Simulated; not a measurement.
# CdTe$_{4}$C$_{2}$: reading a single point

```
CELL_PARAMETERS angstrom
0.00000 5.82383 0.00000
5.82383 0.00000 0.00000
2.91192 2.91192 -5.91491
ATOMIC_POSITIONS crystal
Te 0.37500 0.37500 0.75000
Te 0.62500 0.12500 0.25000
Te 0.87500 0.87500 0.75000
Te 0.12500 0.62500 0.25000
Cd 0.00000 0.00000 0.00000
C 0.75000 0.25000 0.50000
C 0.50000 0.50000 0.00000
```

Level: PBE, no spin polarisation; 420 eV; 7×7×7 Γ-centred mesh; fermi-dirac occupations (width 0.1 eV); the program, fixed geometry.

Is the cell too large or too small?

The pressure is 0.6 GPa (compression positive), so with the atoms held at these fractions the cell would first expand; the forces are large, so a full relaxation may end otherwise.

Metal or insulator?

It is a metal, with about 6.5 states/eV a cell as the mean within 0.25 eV of the Fermi level, mostly Te p (76 %) and C s (14 %).

What do density and ELF say about some of the short contacts?

Te–C at 2.54 Å: least valence density 0.41 e/Å³ and ELF 0.61 there. Te–Cd at 2.54 Å: least valence density 0.53 e/Å³ and ELF 0.35 there. These are pseudo-fields; inside the PAW spheres they differ from the all-electron ones.

Is it stable against the elements?

1.32 eV an atom against the elements' usual phases (free molecules for gases, crystals otherwise, with no correction for O₂ or N₂), so at this geometry it isn't bound against them. Relaxing would lower it.

Origin: a known structure type with other elements, at an estimated volume, so it need not be a known compound. Caveats: many states at the Fermi level without spin polarisation, so a magnetic state may lie lower; atoms or cell far from equilibrium.

Run time: the run behind this (7 atoms in its input) took 2.9 min of wall time on one thread (processor not recorded). The program was a development build.
